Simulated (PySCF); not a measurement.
# What different calculations give for C4H3F3O (SMILES FC1=CCC(F)(F)O1)

```json
[
 {"quantity": "dipole moment", "value": "2.33 D", "level": "PBE/def2-TZVP, PySCF", "conditions": "[1]"},
 {"quantity": "dipole moment", "value": "2.62 D", "level": "ωB97X/def2-TZVP, PySCF", "conditions": "[1]"},
 {"quantity": "highest occupied level", "value": "-5.89 eV", "level": "PBE/def2-TZVP, PySCF", "conditions": "[1]"},
 {"quantity": "highest occupied level", "value": "-9.54 eV", "level": "ωB97X/def2-TZVP, PySCF", "conditions": "[1]"},
 {"quantity": "orbital gap", "value": "5.42 eV", "level": "PBE/def2-TZVP, PySCF", "conditions": "[1]"},
 {"quantity": "orbital gap", "value": "12.36 eV", "level": "ωB97X/def2-TZVP, PySCF", "conditions": "[1]"}
]
```

[1] gas phase, geometry PBE0-D3(BJ)/def2-SVP.

Each value carries the errors of the level beside it; levels differ from row to row.
